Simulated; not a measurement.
Formation energies at 0 K from PBEsol in a plane-wave PAW code, against the elements in the same set-up, with no fitted corrections:

```json
[
 {"phase": "ZrCu5, F-43m (Zr on 4a, Cu on 4d, Cu on 16e)", "ΔH_f (eV/atom)": "-0.138"},
 {"phase": "Zr2Cu, C2/m (Zr on 4i, Zr on 4i, Cu on 4i)", "ΔH_f (eV/atom)": "-0.084"},
 {"phase": "ZrCu, Cm (Pearson symbol mS16)", "ΔH_f (eV/atom)": "-0.145"}
]
```

Q: Is ZrCu, Cm (Pearson symbol mS16) stable against these phases and the elements?

A: The lowest competing mixture is 0.67 Zr2Cu + 0.33 ZrCu5 (fractions of atoms) at -0.102 eV/atom, so it lies 43 meV/atom below it and is stable within this set. The full set behind this holds at least three quarters of the ordered compounds of these elements in the selection from the Crystallography Open Database that was checked; others could change the result. The phases listed lack tetragonal Zr2Cu (I4/mmm) and Zr7Cu10, into which ZrCu decomposes in experiment at lower temperatures, so this margin does not show that ZrCu is stable in the full Zr–Cu system.

Standing as an ambient phase not checked: ZrCu, Cm (Pearson symbol mS16); ZrCu5, F-43m (Zr on 4a, Cu on 4d, Cu on 16e); Zr2Cu, C2/m (Zr on 4i, Zr on 4i, Cu on 4i). Dynamically unstable at this level (an imaginary phonon at Γ), so not a minimum even where its energy lies below the competing mixture: ZrCu, Cm (Pearson symbol mS16). All cells were relaxed under the symmetry of their starts (and spin orders); stability against distortions was not tested throughout. Rows with no word on spin ran without spin polarisation. Spin–orbit coupling is left out wherever it is not named.

Potentials: the later of the program's two PAW sets.

Formation energies count from the lowest solids of the elements computed at the same level, not from gases.
